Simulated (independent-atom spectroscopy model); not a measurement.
# NaYbS₂: ion backscattering

Material: NaYbS₂, density 4.895 g/cm³ (from a cell in the Crystallography Open Database). Calculated for a thin film: kinematic factor at the mean atomic weight, Rutherford cross section in the laboratory frame with L'Ecuyer screening, area = atoms × cross section. Energy loss, isotope splitting and nuclear resonances are left out, resolution is ideal, and atoms about as light as the ion give no peak.

Input settings:

```yaml
task: "rbs"
elements: ["Na", "Yb", "S"]
counts: [1, 1, 2]
density: 4.895   # g/cm^3
ion: "H"
ion_energy: 0.2   # MeV
scattering_angle: 150   # deg
```

Conditions: 0.2 MeV ¹H ions, scattering angle 150°.

```csv
energy (keV),assignment,relative intensity,kinematic factor,cross section (b/sr)
169.8,Na,2.6,0.8491,4.46
177.9,S,11.1,0.8893,9.41
195.7,Yb,100.0,0.9785,169
```

Q: How do the shares of the listed intensity compare with the atomic fractions?

A: Yb: 87.9 % of the intensity, 25.0 % of the atoms; S: 9.8 % of the intensity, 50.0 % of the atoms; Na: 2.3 % of the intensity, 25.0 % of the atoms. The Rutherford cross section grows roughly as Z².
